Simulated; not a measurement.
The relaxed structure here is a generated cell of Te: the first start was made by placing the elements on the sites of a structure type, and the end was not matched to a known phase here, so it may be hypothetical. Known forms of Te include space group No. 152.

One stationary structure of Te. Computed with PBE (plane waves to 420 eV, PAW, scalar-relativistic).

```
CELL_PARAMETERS angstrom
      2.02873    -4.35703     0.00000
      2.02873     4.35703     0.00000
      0.00000     0.00000     4.17979
ATOMIC_POSITIONS crystal
  Te 0.69956 0.30044 0.75000
  Te 0.30044 0.69956 0.25000
```

Q: Find the space group and the Wyckoff positions (tolerance 0.01 Å).

A: Space group Cmcm (No. 63); a = 4.057 Å, b = 8.714 Å, c = 4.180 Å, α = β = γ = 90.00°

```tsv
atom	site	symmetry	x	y	z
Te	4c	m2m	0.0000	0.6996	0.2500
```

Q: Give the shortest distances between elements (the closest pairs, up to four, under 3.6 Å).

A: Te–Te 3.04 Å.

```json
{
 "volume_per_atom": "36.95 Å³",
 "band_gap": "zero (metallic)",
 "Density of states at the Fermi level": "about 0.44 states/eV/atom (0.05 eV Fermi–Dirac broadening, 13×13×11 k-mesh)"
}
```

No spin polarisation in the result.

The run could not lose the symmetry of its start: the end is stationary, and may be a saddle point rather than a minimum.

It was reached from a disturbed copy of a I4/mmm (No. 139) cell, against which it lies -0.07 eV/atom.
